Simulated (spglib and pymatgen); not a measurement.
Space group P4/nmm, origin choice 1 (No. 129); a = 4.9108 Å, b = 4.9108 Å, c = 5.2223 Å, α = 90.00°, β = 90.00°, γ = 90.00°

```json
[
 {"atom": "In", "site": "2a", "symmetry": "-4m2", "x": "0.0000", "y": "0.0000", "z": "0.0000"},
 {"atom": "Bi", "site": "2c", "symmetry": "4mm", "x": "0.5000", "y": "0.0000", "z": "0.3600"}
]
```

**Question.** Do the factor-group analysis of the Γ-point phonons.

**Answer.** Point group 4/mmm, 4 atoms in the primitive cell, 12 modes. Γ = A1g + B1g + 2Eg + 2A2u + 2Eu. Acoustic: A2u + Eu. IR active: A2u + Eu. Raman active: A1g + B1g + 2Eg. Silent: none. (Labels as in phonopy's character tables, standard setting.)

The structure is the DFT-relaxed one (GGA, GGA+U or r2SCAN) of Materials Project entry mp-23313. Worked out with spglib and pymatgen to 0.01 Å.
